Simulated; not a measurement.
Crystals of one structure type (zinc blende) and one family of elements, relaxed and computed with DFT-r²SCAN with PAW potentials.

| crystal | V (Å³/atom) | B₀ by P(V) fit (GPa) |
|---|---|---|
| ZnS | 19.56 | 78.6 |
| ZnSe | 22.73 | 65.3 |
| CdS | 25.38 | ? |
| CdSe | 28.84 | 51.5 |
| CdTe | 35.25 | 40.3 |

Task: Fit a straight line to ln B₀ against ln V and predict the withheld value.

Result: Least squares on the 4 shown rows: ln B₀ = -1.12 × ln V + (7.691), with a scatter of 1 %. For CdS this gives 58.5. The run itself gave 60.5, outside the scatter: the line misses something about this case.

All cells were relaxed under the symmetry of their starts (and spin orders); stability against distortions was not tested throughout. Scalar-relativistic: spin–orbit coupling is off unless named, which matters more the heavier the elements.

Potentials: the later of the program's two PAW sets.
